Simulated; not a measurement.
## Relaxation of CdCo3N

Theory: DFT PBEsol, scalar-relativistic, plane waves, PAW. (420 eV cutoff, 10×10×10 k-mesh, Gaussian smearing of 0.10 eV, collinear spin)

What was changed: biaxial strain in the a-b plane, c and atoms relaxed: +3.0 %.

Command:

```bash
dft run input.yaml --threads 1 --pin off --max-ram 2560MiB --backend cpu --events-out ev --progress --plain --runs-dir out
```

Input:

```yaml
crystal:
  lattice:
    - [3.8973065879, 0.0, 0.0]
    - [0.0, 3.8973065879, 0.0]
    - [0.0, 0.0, 3.7156845333]
  atoms:
    - { symbol: Cd, position: [0.0, 0.0, 0.0] }
    - { symbol: Co, position: [0.0, 0.5, 0.5], spin: 1.07 }
    - { symbol: Co, position: [0.5, 0.0, 0.5], spin: 1.07 }
    - { symbol: Co, position: [0.5, 0.5, 0.0], spin: 1.07 }
    - { symbol: "N", position: [0.5, 0.5, 0.5] }
basis:
  ecutwfc: 420
kpoints:
  mp_grid: { grid: [10, 10, 10] }
hamiltonian:
  xc: pbesol
scf:
  occupations: { method: gaussian, width: 0.1 }
output:
  forces: true
  stress: true
  eigenvalues: true
  populations: true
magnetization:
  spin_polarized: true
relax:
  adjacent_minimum: "off"
  f_tol: 0.008
  max_steps: 40
  cell: { stress_tol: 0.015, fix: [a, b, gamma] }
```

F is the free energy. Steps run on the plane waves of an earlier cell, but the last one, and at times one on the way, on a freshly chosen basis, so a repeated geometry can differ a little in energy. The held parts of the cell keep their stress, so P needn't end at zero.

Steps:

```csv
step,F − F(1) (eV),largest force component (eV/Å),V (Å³/atom),P (GPa)
1,0.0000,0.000,11.288,-7.65
2,-0.0006,0.000,11.273,-7.39
3,-0.0010,0.000,11.251,-6.99
4,-0.0007,0.000,11.251,-7.00
```

Relaxed structure:

```xyz
5
Lattice="3.8973 0.0000 0.0000 0.0000 3.8973 0.0000 0.0000 0.0000 3.7038" Properties=species:S:1:pos:R:3 pbc="T T T"
Cd    0.0000    0.0000    0.0000
Co    0.0000    1.9487    1.8519
Co    1.9487    0.0000    1.8519
Co    1.9487    1.9487    0.0000
N     1.9487    1.9487    1.8519
```

Symmetry: P4/mmm, No. 123, tetragonal system. Conventional cell: a = 3.897 Å, b = 3.897 Å, c = 3.704 Å, α = 90.00°, β = 90.00°, γ = 90.00°. Around Cd (site symmetry 4/mmm) lie 12 Co at 2.69 to 2.76 Å. Around Co (site symmetry mmm) lie 2 N at 1.95 Å. Co (site symmetry 4/mmm) has 2 N at 1.85 Å as nearest neighbours. Around N (site symmetry 4/mmm) lie 6 Co at 1.85 to 1.95 Å.

The run converged. The run took 5.3 min on 1 thread of Arm Neoverse V1 (shared host), peak memory 0.74 GiB.